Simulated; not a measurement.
Here is the system:

Ga2O3:
```
CELL_PARAMETERS angstrom
      2.99335     0.00000     0.00000
     -1.49668     2.59232     0.00000
      0.00000     0.00000     6.96967
ATOMIC_POSITIONS crystal
  Ga 0.33333 0.66667 0.20015
  Ga 0.66667 0.33333 0.79985
  O  0.00000 0.00000 0.00000
  O  0.33333 0.66667 0.69502
  O  0.66667 0.33333 0.30498
```

This is the PBEsol-relaxed structure. Tensor components refer to the Cartesian frame of this cell.

Question: All from the unnamed program at the PBEsol level (PAW), unless another level is named. Estimate the electron effective mass with spin–orbit coupling.

Answer: 0.27, 0.27, 0.33 mₑ (principal values).

Question: Next, the hole effective mass?

Answer: 0.31 along z (mₑ).

Question: What about the formation energy from the elements (no fitted shifts)?

Answer: -168 kJ/mol of atoms.

Question: What about the gap with spin–orbit coupling?

Answer: 2.47 eV.

Space group P-3m1 (La2O3 or Ni2Al3 type). The cell is a constructed one: a structure type filled with these elements; neither database checked (COD, Materials Project) lists it. It is not the phase usual at ambient conditions (space group No. 12, 167). Symmetry was held in the PBEsol relaxation. At this level the phase is dynamically unstable (imaginary phonons). The references are the lowest solids computed at this level, not always the standard phases (solids in place of the gases). Scalar-relativistic: spin–orbit coupling is off unless named, which matters more the heavier the elements.

Potentials: the earlier of the program's two PAW sets. The files were generated under PBE; for other functionals the program regenerates the frozen cores, and for LDA and PBEsol the local potential too.
